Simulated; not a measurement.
A generator proposed this cell of Al₅Cl.

Space group F-43m (No. 216). a = 7.367 Å, b = 7.367 Å, c = 7.367 Å, α = 90.00°, β = 90.00°, γ = 90.00°
```tsv
atom	site	symmetry	x	y	z
Al	16e	.3m	0.1242	0.3758	0.8758
Al	4c	-43m	0.2500	0.2500	0.2500
Cl	4a	-43m	0.0000	0.0000	0.0000
```

The calculation used DFT PBE, scalar-relativistic, plane waves, PAW. Cutoff 420 eV; k points 4×4×4 on the computed 6-atom cell (Γ-centred); Gaussian smearing, width 0.10 eV; no spin polarisation.

Formation energies are uncorrected and refer to the elements' standard structures at the same level (Cl₂ as a molecule).

**Question.** What does a single point on this coarse mesh give?

**Answer.** The pressure is 11.5 GPa (it wants to expand), the largest force is 0.22 eV/Å, and the energy is +0.28 eV/atom against the elements. The shortest distance is 2.59 Å.

**Question.** How much does it gain on relaxing, and where does it end?

**Answer.** Relaxing gains about 0.11 eV/atom (the start's value is from the coarse mesh, so the gain is rough) in 9 ionic steps and ends at +0.17 eV/atom on the finer mesh. The symmetry stays F-43m (No. 216). The volume per atom grows by 16.6 %, from 16.7 to 19.4 Å³. The shortest distance goes from 2.59 Å (Al–Al) to 2.74 Å (Al–Al). Conventional cell: a = 7.755 Å. 

The last run used an 8×8×8 mesh for its 6-atom cell and Gaussian smearing of 0.10 eV. The relaxation can't lower the symmetry of the start. A structure relaxed within its symmetry needn't be a true minimum. Another cell of Al5Cl relaxed alike, in P4/mmm, lies 164 meV/atom lower, so this cell isn't the stable form at this level.

Wall times with 6 atoms in the input, where recorded: PBE single point, 3.2 s; PBE cell relaxation (3 runs), 21 to 45 s each. They ran on one thread of Intel Xeon at 2.5 GHz (Skylake/Cascade Lake). Launch command: `dft run input.yaml --threads 1 --pin off --max-ram 2560MiB --backend cpu --events-out ev --progress --plain --runs-dir out`. The times give a sense of scale, and aren't a controlled comparison. The hosts were shared with other jobs. The program was a development build.
